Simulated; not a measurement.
Q: Each is relaxed and computed with DFT-PBE with PAW potentials. Which is the only one with a gap?
A. InAs, zinc blende
B. InSb, zinc blende
C. GaSb, zinc blende
D. CdS, zinc blende

A: D, CdS, zinc blende. CdS: gap 1.04 eV (direct); InAs: metal; GaSb: metal; InSb: metal. All cells were relaxed under the symmetry of their starts (and spin orders); stability against distortions was not tested throughout. Spin–orbit coupling is left out wherever it is not named.

Potentials: the later of the program's two PAW sets.
